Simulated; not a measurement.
SiRu:
```yaml
crystal:
  lattice:
    - [2.91295, 0.00000, 0.00000]
    - [0.00000, 2.91295, 0.00000]
    - [0.00000, 0.00000, 2.91295]
  atoms:
    - { symbol: Ru, position: [0.00000, 0.00000, 0.00000] }
    - { symbol: Si, position: [0.50000, 0.50000, 0.50000] }
```

Relaxed with r²SCAN. Special points in fractions of this cell's reciprocal vectors: Γ (0.000, 0.000, 0.000); X (0.000, 0.500, 0.000); M (0.500, 0.500, 0.000); R (0.500, 0.500, 0.500).

Question: List the band energies nearest the Fermi level at these points for r²SCAN in a plane-wave PAW code.

Answer: In eV from the Fermi level; about four levels below and three above (degenerate sets whole), none deeper than 8.9 eV; points with the same levels are listed once.

| k | below | above |
|---|---|---|
| Γ | -5.49 -5.49 -1.12 -1.12 -1.12 | 2.72 2.72 2.72 |
| X | -4.41 -3.68 -3.68 -0.77 | 1.20 5.43 9.40 9.40 |
| M | -4.71 -4.71 -2.80 -2.80 | 0.68 3.53 4.64 |
| R | -7.72 -7.72 -7.72 -3.18 | 0.79 0.79 2.78 2.78 2.78 |

Space group Pm-3m (CsCl type). A made-up cell: these elements were put on the sites of a structure type; the Crystallography Open Database copy checked does not list it. Its standing as an ambient phase is unchecked. The r²SCAN relaxation kept the symmetry of its start; its stability against distortions is not shown here. No spin polarisation was allowed. Spin–orbit coupling is left out wherever it is not named.

Potentials: the later of the program's two PAW sets.
